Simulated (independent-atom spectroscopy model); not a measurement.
Model calculation of the refractive index n = 1 − δ + i β from Henke atomic scattering factors, independent atoms; the tables cover 30 eV to 30 keV.

The intended calculation: Cs₂ScTlCl₆, density 3.436 g/cm³, photon energy 2293.2 eV.

Question: The run returned δ = 9.558e-02 and β = 1.464e-02. What was wrong with the input?

Answer: The density was typed in kg/m³, 1000 times too large, and δ and β scale with it. The sound input gives δ = 9.558e-05 and β = 1.464e-05. The typed input was:

```yaml
formula: Cs2ScTlCl6
density: 3436   # g/cm3
photon_energy: 2293.2   # eV
```
